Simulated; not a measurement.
# TiAg: one input, then a changed one

The cell is COD entry 1509561, as deposited and not checked against the literature; nothing was relaxed. The listed cell was then made from it by scaling, straining or moving an atom.

First run: DFT, PBE, PAW with the program's default frozen-core files, scalar-relativistic.

Command: `dft run input.yaml --threads 1 --pin off --max-ram 2048MiB --backend cpu --events-out ev --progress --plain --runs-dir out` The run took 19 s on 1 thread of Arm Neoverse V1 (shared host), peak memory 0.48 GiB.

```yaml
crystal:
  lattice:
    - [2.902, 0.0, 0.0]
    - [0.0, 2.902, 0.0]
    - [0.0, 0.0, 4.077]
  atoms:
    - { symbol: Ti, position: [0.5689179876, 0.5, 0.5] }
    - { symbol: Ag, position: [0.0, 0.0, 0.0] }
kpoints:
  mp_grid: { grid: [13, 13, 9] }
scf:
  occupations: { method: fermi_dirac, width: 0.05 }
hamiltonian:
  xc: pbe
  pseudopotentials: { kind: paw }
output:
  forces: true
  stress: true
  eigenvalues: true
  efg: { contact_densities: true }
  write_density: true
  write_potential: true
  elf: true
  volumetric_format: npy
```

Result: converged; pressure 1.03 GPa; largest force 0.649 eV/Å; 6 SCF iterations.

Spin polarisation is left out, and whether a magnetic state lies lower isn't shown here.

The input is then changed:

```diff
@@ -8,5 +8,5 @@
     - { symbol: Ag, position: [0.0, 0.0, 0.0] }
 kpoints:
-  mp_grid: { grid: [13, 13, 9] }
+  mp_grid: { grid: [20, 20, 14], shift: [0.5, 0.5, 0.5] }
 scf:
   occupations: { method: fermi_dirac, width: 0.05 }
@@ -19,7 +19,3 @@
   eigenvalues: true
   efg: { contact_densities: true }
-  write_density: true
-  write_potential: true
-  elf: true
-  volumetric_format: npy
```

(1) What does the second run give?

## Answers

(1) It converged; energy at zero smearing +1.4 meV/atom from the first run; pressure 1.12 GPa; largest force 0.643 eV/Å; 6 SCF iterations.
